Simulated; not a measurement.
A run. Input:

Input:
```yaml
crystal:
  lattice:
    - [5.8898632794, 0.0, 0.0]
    - [0.0, 5.8898632794, 0.0]
    - [0.0, 0.0, 5.8898632794]
  atoms:
    - { symbol: Cs, position: [0.0, 0.0, 0.0] }
    - { symbol: Sn, position: [0.5, 0.5, 0.5] }
    - { symbol: Br, position: [0.0, 0.5, 0.5] }
    - { symbol: Br, position: [0.5, 0.5, 0.0] }
    - { symbol: Br, position: [0.5, 0.0, 0.5] }
kpoints:
  mp_grid: { grid: [5, 5, 5] }
basis: { xc_grid: 2 }
hamiltonian:
  xc: pbe
  pseudopotentials: { kind: paw }
scf:
  occupations: { method: gaussian, width: 0.01 }
relax:
  f_tol: 0.01
  max_steps: 60
  cell: { stress_tol: 0.004 }
output: { eigenvalues: true }
```

Output (shortened):

```
Pseudopotential: Cs, paw, valence charge 9
Pseudopotential: Sn, paw, valence charge 14
Pseudopotential: Br, paw, valence charge 7
Functional definition: PBE
Crystal: 5 atoms, lattice volume = 204.322 Å³
Basis set: ecut = 420 eV, 3911 PW (Γ), exchange–correlation on 80×80×80 points (8 copies of the dense FFT grid, shifted against one another)
Bands: 27, of which v1, the nominal top of the filled ones, is band 22 counted from 1 (21 counted from 0)
Symmetry: 48 space group operations
Space group: Pm-3m (ITA 221), of the structure as read, at distance tolerance 5.9e-5 Å
k-points: 10 of 125
SCF iter   1: F=—  HF=-20050.757010 eV  |F-HF|=—  |Δ(HF+E_count)|=         —  Δρ=6.15e-4  dr2=2.80e-3  ethr=1.77e-3  ⟨swp⟩=7.5  Hψ=1424  notcnv=0
preconditioner: auto → Resta (q_TF=auto, 2.112 Å⁻¹)
SCF iter   2: F=—  HF=-20050.757128 eV  |F-HF|=—  |Δ(HF+E_count)|=   1.18e-4  Δρ=3.68e-4  dr2=1.01e-3  ethr=6.36e-6  ⟨swp⟩=3.0  Hψ=725  notcnv=0  defer=10
SCF iter   3: F=—  HF=-20050.757026 eV  |F-HF|=—  |Δ(HF+E_count)|=   1.02e-4  Δρ=2.48e-4  dr2=1.13e-4  ethr=2.30e-6  ⟨swp⟩=3.0  Hψ=537  notcnv=0  defer=10
SCF iter   4: F=—  HF=-20050.756968 eV  |F-HF|=—  |Δ(HF+E_count)|=   5.85e-5  Δρ=8.13e-5  dr2=2.18e-5  ethr=2.58e-7  ⟨swp⟩=2.0  Hψ=416  notcnv=0  defer=10
SCF iter   5: F=—  HF=-20050.756966 eV  |F-HF|=—  |Δ(HF+E_count)|=   1.97e-6  Δρ=1.66e-5  dr2=1.08e-6  ethr=4.96e-8  ⟨swp⟩=2.0  Hψ=464  notcnv=0  defer=10
SCF iter   6: F=-20050.756966 eV  HF=-20050.756966 eV  |F-HF|=2.55e-8  |Δ(HF+E_count)|=   4.28e-7  Δρ=3.27e-6  dr2=2.84e-8  ethr=2.27e-10  ⟨swp⟩=9.7  Hψ=1573  notcnv=0
SCF 1 converged in 6 iterations: F = -20050.756966 eV  dr2 = 2.84e-8
relax step   1: F+E_penalty+E_count = -20050.75696622 eV  Δ(F+E_penalty+E_count) = +0.000e0 eV  max|allowed force component| = 0.0 eV/Å  Δτ_max = 0.0000 Å  P = -0.027 GPa  Ω = 204.322 Å³  (6 SCF iters, dr2 threshold 1.00e-7 eV, accepted)
Crystal: 5 atoms, lattice volume = 204.176 Å³
iter 1 solved again at ethr=7.68e-9 eV; its pass at ethr=3.10e-3 eV (dr2=3.38e-6 eV) is discarded
SCF iter   1: F=—  HF=-20050.756992 eV  |F-HF|=—  |Δ(HF+E_count)|=         —  Δρ=1.92e-5  dr2=2.21e-6  ethr=7.68e-9  ⟨swp⟩=3.2  Hψ=1567  notcnv=0
preconditioner: auto → Resta (q_TF=auto, 2.113 Å⁻¹)
SCF iter   2: F=—  HF=-20050.756994 eV  |F-HF|=—  |Δ(HF+E_count)|=   1.65e-6  Δρ=8.93e-6  dr2=4.49e-7  ethr=5.02e-9  ⟨swp⟩=2.3  Hψ=382  notcnv=0
SCF iter   3: F=—  HF=-20050.756994 eV  |F-HF|=—  |Δ(HF+E_count)|=   1.22e-7  Δρ=3.43e-6  dr2=5.84e-8  ethr=1.02e-9  ⟨swp⟩=2.4  Hψ=385  notcnv=0
SCF iter   4: F=—  HF=-20050.756994 eV  |F-HF|=—  |Δ(HF+E_count)|=   1.15e-9  Δρ=6.98e-7  dr2=1.94e-9  ethr=1.33e-10  ⟨swp⟩=2.2  Hψ=430  notcnv=0
SCF iter   5: F=-20050.756994 eV  HF=-20050.756994 eV  |F-HF|=1.46e-11  |Δ(HF+E_count)|=   1.04e-9  Δρ=1.42e-7  dr2=3.41e-11  ethr=4.06e-12  ⟨swp⟩=5.0  Hψ=1026  notcnv=0
SCF 2 converged in 5 iterations: F = -20050.756994 eV  dr2 = 3.41e-11
relax step   2: F+E_penalty+E_count = -20050.75699371 eV  Δ(F+E_penalty+E_count) = -2.750e-5 eV  max|allowed force component| = 0.0 eV/Å  Δτ_max = 0.0000 Å  P = -0.013 GPa  Ω = 204.176 Å³  energy of the carried Pulay correction = +9.321e-6 eV  (5 SCF iters, …
Crystal: 5 atoms, lattice volume = 204.036 Å³
iter 1 solved again at ethr=6.43e-9 eV; its pass at ethr=3.10e-3 eV (dr2=2.83e-6 eV) is discarded
SCF iter   1: F=—  HF=-20050.757007 eV  |F-HF|=—  |Δ(HF+E_count)|=         —  Δρ=1.72e-5  dr2=1.74e-6  ethr=6.43e-9  ⟨swp⟩=3.4  Hψ=1607  notcnv=0
preconditioner: auto → Resta (q_TF=auto, 2.113 Å⁻¹)
SCF iter   2: F=—  HF=-20050.757008 eV  |F-HF|=—  |Δ(HF+E_count)|=   1.12e-6  Δρ=7.70e-6  dr2=3.31e-7  ethr=3.95e-9  ⟨swp⟩=2.3  Hψ=381  notcnv=0
SCF iter   3: F=—  HF=-20050.757008 eV  |F-HF|=—  |Δ(HF+E_count)|=   1.08e-7  Δρ=2.91e-6  dr2=4.06e-8  ethr=7.53e-10  ⟨swp⟩=2.2  Hψ=376  notcnv=0
SCF iter   4: F=—  HF=-20050.757008 eV  |F-HF|=—  |Δ(HF+E_count)|=   4.91e-9  Δρ=5.92e-7  dr2=1.38e-9  ethr=9.22e-11  ⟨swp⟩=2.0  Hψ=383  notcnv=0
SCF iter   5: F=-20050.757008 eV  HF=-20050.757008 eV  |F-HF|=2.18e-11  |Δ(HF+E_count)|=  8.37e-10  Δρ=9.39e-8  dr2=1.97e-11  ethr=1.00e-12  ⟨swp⟩=5.0  Hψ=1119  notcnv=0
SCF 3 converged in 5 iterations: F = -20050.757008 eV  dr2 = 1.97e-11
relax step   3: F+E_penalty+E_count = -20050.75700833 eV  Δ(F+E_penalty+E_count) = -1.461e-5 eV  max|allowed force component| = 0.0 eV/Å  Δτ_max = 0.0000 Å  P = +0.000 GPa  Ω = 204.036 Å³  energy of the carried Pulay correction = +1.823e-5 eV  (5 SCF iters, …
Crystal: 5 atoms, lattice volume = 204.036 Å³
iter 1 solved again at ethr=2.29e-7 eV; its pass at ethr=3.10e-3 eV (dr2=1.01e-4 eV) is discarded
SCF iter   1: F=—  HF=-20050.756976 eV  |F-HF|=—  |Δ(HF+E_count)|=         —  Δρ=2.09e-6  dr2=3.38e-9  ethr=2.29e-7  ⟨swp⟩=3.6  Hψ=2301  notcnv=0
preconditioner: auto → Resta (q_TF=auto, 2.113 Å⁻¹)
SCF iter   2: F=—  HF=-20050.756979 eV  |F-HF|=—  |Δ(HF+E_count)|=   3.59e-6  Δρ=8.84e-7  dr2=1.39e-9  ethr=7.68e-12  ⟨swp⟩=4.0  Hψ=843  notcnv=0
SCF iter   3: F=—  HF=-20050.756979 eV  |F-HF|=—  |Δ(HF+E_count)|=  7.28e-12  Δρ=5.54e-7  dr2=3.98e-10  ethr=3.15e-12  ⟨swp⟩=2.2  Hψ=393  notcnv=0
SCF iter   4: F=—  HF=-20050.756979 eV  |F-HF|=—  |Δ(HF+E_count)|=  2.87e-10  Δρ=1.02e-7  dr2=1.58e-11  ethr=9.04e-13 (applied; sched 1.00e-12)  ⟨swp⟩=2.0  Hψ=430  notcnv=0
SCF iter   5: F=—  HF=-20050.756979 eV  |F-HF|=—  |Δ(HF+E_count)|=  3.64e-12  Δρ=3.72e-8  dr2=1.82e-12  ethr=3.58e-14 (applied; sched 1.00e-12)  ⟨swp⟩=2.1  Hψ=386  notcnv=0
SCF iter   6: F=—  HF=-20050.756979 eV  |F-HF|=—  |Δ(HF+E_count)|=  7.28e-12  Δρ=1.61e-8  dr2=3.31e-13  ethr=1.00e-12  ⟨swp⟩=5.2  Hψ=1147  notcnv=0
SCF iter   7: F=-20050.756979 eV  HF=-20050.756979 eV  |F-HF|=7.28e-12  |Δ(HF+E_count)|=    0.00e0  Δρ=4.67e-9  dr2=2.72e-14  ethr=1.00e-12  ⟨swp⟩=4.8  Hψ=951  notcnv=0
SCF 4 converged in 7 iterations: F = -20050.756979 eV  dr2 = 2.72e-14
relax step   4: F+E_penalty+E_count = -20050.75697929 eV  Δ(F+E_penalty+E_count) = +2.904e-5 eV  max|allowed force component| = 0.0 eV/Å  Δτ_max = 0.0000 Å  P = +0.000 GPa  Ω = 204.036 Å³  stress off target by 9.43e-5 GPa  SCF on the basis re-selected at this …
basis re-selected at this cell: Δ(F+E_penalty+E_count) = +2.904e-5 eV, ΔP = +0.000 GPa vs the last step
the relaxation is at rest under the 48 symmetry operations that the run kept from its start: a minimum is not shown …
SCF converged after 7 iterations
Stability not checked: this state was not tested for a lower state beside it, because too few of the mixer's solves of this state at the end of the SCF gave a …
Free energy (F): -20050.756979 eV
Harris-Foulkes:  -20050.756979 eV  (|F-HF|=7.28e-12)
Internal energy: -20050.756979 eV  (E = F + TS)
E sigma→0 (E₀):  -20050.756979 eV
Fermi energy:    4.288101 eV
--- Per-component energies (eV) ---
  E_band       = -297.768020
  E_kinetic    = 725.282165
  E_local      = -2562.473186  (includes V_loc(G=0)·N_el)
  E_nonlocal   = 207.739956
  E_hartree    = 1134.010870
  E_xc         = -1350.709498
  E_vxc        = -532.950005  (∫ρ·V_xc dr)
  E_paw        = -15938.468428  (= ΣΔE_a)
  E_vpaw       = -403.388689  (= ΣTr[D̂ρ^β])
  E_aug_tail   = -0.000002  (compensation charges beyond the density's cutoff)
  E_ewald      = -2266.138857
  E_smearing   =  0.000000  (= −TS)
  E_closure    = 0.000000  (closes the sum)
  Σ components = -20050.756979   (vs F -20050.756979, Δ=0.00e0)
  [band-id]    e_kinetic+e_local+e_nonlocal+2·e_hartree+e_vxc+e_vpaw+e_augmentation_tail = -297.768021   (vs E_band -297.768020, Δ=-9.43e-7)
--- Forces (eV/Å), atoms counted from 1 ---
  atom   1  Cs     0.00000000     0.00000000     0.00000000
  atom   2  Sn     0.00000000     0.00000000     0.00000000
  atom   3  Br     0.00000000     0.00000000     0.00000000
  atom   4  Br     0.00000000     0.00000000     0.00000000
  atom   5  Br     0.00000000     0.00000000     0.00000000
  max |Σ_I F_I| component: 0.0 eV/Å
--- Stress (GPa, compression-positive) ---
        0.000094       0.000000       0.000000
        0.000000       0.000094       0.000000
        0.000000       0.000000       0.000094
  P = ⅓ Tr σ = 0.0001 GPa (0.001 kbar)
--- Band table (eV; the first three rows and the last of 10) ---
  k-point 0: bands = ["-17.9557", "-17.9200", "-17.9200", "-17.8975", "-17.8975", "-17.8975", "-11.2265", "-10.7436", "-10.7436", "-4.7506", "-4.7506", "-4.7506", "-1.9873", "-0.8104", "-0.8104", "-0.8104", "1.3576", "1.3576", "1.3576", "1.4756", "1.4756", …
  k-point 1: bands = ["-17.9553", "-17.9200", "-17.9182", "-17.8976", "-17.8976", "-17.8975", "-11.1912", "-10.7880", "-10.7430", "-4.7469", "-4.7465", "-4.7465", "-2.5096", "-0.7798", "-0.7798", "-0.0101", "1.3070", "1.3070", "1.3132", "1.4315", "1.4315", …
  k-point 2: bands = ["-17.9547", "-17.9200", "-17.9154", "-17.8977", "-17.8977", "-17.8975", "-11.1073", "-10.8868", "-10.7420", "-4.7411", "-4.7400", "-4.7400", "-2.9558", "-0.7270", "-0.7270", "0.6646", "1.2072", "1.2072", "1.2442", "1.3775", "1.3775", …
  k-point 9: bands = ["-17.9533", "-17.9130", "-17.9130", "-17.8978", "-17.8978", "-17.8978", "-10.9439", "-10.8947", "-10.8947", "-4.7778", "-4.7778", "-4.7697", "-4.2171", "0.5959", "0.6508", "0.6508", "0.8251", "0.8251", "1.7383", "1.7383", "1.7813", …
--- Relaxed structure (3 steps of the walk, 3 accepted, 1 SCFs on fresh bases) ---
  F+E_penalty+E_count = -20050.75697929 eV   max|allowed force component| = 0.0 eV/Å   (the final SCF, on the basis selected at the relaxed cell)
  cell:  # Å, volume = 204.0362 Å³
    - [5.887113693751996, 0.0, 0.0]
    - [0.0, 5.887113693751996, 0.0]
    - [0.0, 0.0, 5.887113693751996]
  atoms:
    - { symbol: Cs, position: [0.0, 0.0, 0.0] }
    - { symbol: Sn, position: [0.5, 0.5, 0.5] }
    - { symbol: Br, position: [0.0, 0.5, 0.5] }
    - { symbol: Br, position: [0.5, 0.5, 0.0] }
    - { symbol: Br, position: [0.5, 0.0, 0.5] }
```

Cost: roughly 19 core-seconds on shared cores.

The cell was relaxed with PBE under the symmetry of its start. Scalar-relativistic: spin–orbit coupling is off unless named, which matters more the heavier the elements.

Potentials: the later of the program's two PAW sets.

The program is a plane-wave DFT code.
